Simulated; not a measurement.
SiS2:
```
SiS2
1.0
   -2.77094     4.82388     2.76145
    2.77094    -4.82388     2.76145
    2.77094     4.82388    -2.76145
S Si
4 2
Direct
  0.88257   0.79015   0.67273
  0.38257   0.70985   0.09242
  0.61743   0.29015   0.90758
  0.11743   0.20985   0.32727
  0.75000   0.75000   0.00000
  0.25000   0.25000   0.00000
```

x, y and z are the axes in which the lattice vectors are written.

**Question.** Give the high-frequency dielectric tensor and the Born effective charge tensors of the independent atoms from DFPT, r²SCAN+D4 in a plane-wave PAW code.

**Answer.** 
ε∞:
```
3.34  0.00  0.00
0.00  3.49  0.00
0.00  0.00  4.78
```
Z* of atom 1 (S), rows: field, columns: displacement, in e:
```
-0.72  -0.34   0.00
-0.41  -0.75   0.00
 0.00   0.00  -2.13
```
Z* of atom 5 (Si), rows: field, columns: displacement, in e:
```
1.45  0.00  0.00
0.00  1.50  0.00
0.00  0.00  4.26
```

Static charges for comparison (Bader): S1 -1.36, Si5 +2.72 e. Born charges measure polarisation by displacement and can exceed these by far.

Space group Ibam. Symmetry was held in the r²SCAN+D4 relaxation.

Potentials: the later of the program's two PAW sets.
